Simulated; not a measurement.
**Question.** Each is relaxed and computed with an electronic-structure code at the PBE level (PAW). Which is the only metal?
A. SiC, Pm-3n (Si on 6c, C on 6d)
B. Mg2Si, Pn-3m (Mg on 4c, Si on 2a)
C. SiO2, CdI2 type
D. NbSi, P-6m2 (Nb on 1a, Si on 1f)

**Answer.** D, NbSi, P-6m2 (Nb on 1a, Si on 1f). NbSi: metal; SiC: gap 1.88 eV (indirect); SiO2: gap 6.25 eV (indirect); Mg2Si: gap 0.31 eV (direct). Constructed cells (a structure type filled with these elements, in neither database checked): NbSi, P-6m2 (Nb on 1a, Si on 1f); SiO2, CdI2 type; Mg2Si, Pn-3m (Mg on 4c, Si on 2a). Typed or built starts, not in the databases checked: SiC, Pm-3n (Si on 6c, C on 6d). Not the usual ambient phase: SiC, Pm-3n (Si on 6c, C on 6d); SiO2, CdI2 type; Mg2Si, Pn-3m (Mg on 4c, Si on 2a). Weakly bound layers, chains or molecules computed without a dispersion correction, so cells and soft constants are ill determined: SiO2, CdI2 type. All cells were relaxed under the symmetry of their starts (and spin orders); stability against distortions was not tested throughout. Rows with no word on spin ran without spin polarisation. Spin–orbit coupling is left out wherever it is not named.

Potentials: the later of the program's two PAW sets.
